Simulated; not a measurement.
# A decomposition energy, worked out: MgS5

Theory: DFT PBE, scalar-relativistic, plane waves, PAW. Settings: cutoff 420 eV, Γ-centred meshes spaced at most about 0.3 Å⁻¹, and about 0.25 Å⁻¹ or finer for metals (2π included), Gaussian smearing. No spin polarisation.

The zero of energy is the elements' standard structures at the same level; no fitted shifts are applied.

All energies are static (0 K, no zero-point motion). No dispersion correction is applied, so the spacing and binding between layers, chains or molecules are poorly described (MgS5 P6/mmm). The reference form of S is held partly by dispersion forces, which this level lacks.

A trial structure of MgS5 (reached from: BaSn5 type (P6/mmm); relaxed: space group P6/mmm (No. 191), a = 5.339 Å, c = 4.930 Å) has a formation energy of 0.043 eV/atom. It holds S–S pairs (shortest 1.94 Å). At its composition the lowest mixture among the elements and 3 reference phases computed alike (others may be missing) consists of these:

```tsv
phase	source	ΔE_f (eV/atom)
S (solid)	element	-0.001
MgS (Fm-3m)	textbook type	-1.444
```

The lowest database cell of S (-0.001) lies slightly below the reference, hence the non-zero entry.

Question: Write the balanced decomposition and find its energy per atom, per formula unit and per mole of formula units.

Answer: Balancing Mg and S gives MgS5 → 4 S + MgS. The left side holds 6 atoms, and the products take 4/6 (S) and 2/6 (MgS) of them. The mixture therefore lies at 4/6 × (-0.001) + 2/6 × (-1.444) = -0.482 eV/atom. The reaction energy is -0.482 − (0.043) = -0.525 eV/atom. Times 6 atoms that is -3.150 eV per MgS5, and times 96.485 it is -304 kJ per mole of MgS5. Decomposition is downhill, so the trial structure is unstable against this mixture.
